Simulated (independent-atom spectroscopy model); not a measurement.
# Electron backscattering and penetration of GdNi₂B₂C

Material: GdNi₂B₂C, density 7.738 g/cm³ (from a DFT-relaxed cell). Monte Carlo simulation with 6000 electron tracks, free-atom Dirac elastic cross sections and the Joy-Luo stopping power; no straggling, secondaries or channelling.

Beam tilt 60° from the normal.

```csv
beam (keV),backscatter coefficient,mean exit energy / beam energy,depth holding 99 % of tracks (nm),median deposition depth (nm),radius holding 90 % of exits (nm)
3,0.50,0.74,55,13,34
20,0.53,0.79,1100,290,650
50,0.55,0.81,4900,1300,2900
```

Run: 1.8 s of CPU time on 1 thread of Intel(R) Xeon(R) Processor @ 2.60GHz (shared host), peak memory 0.87 GiB.
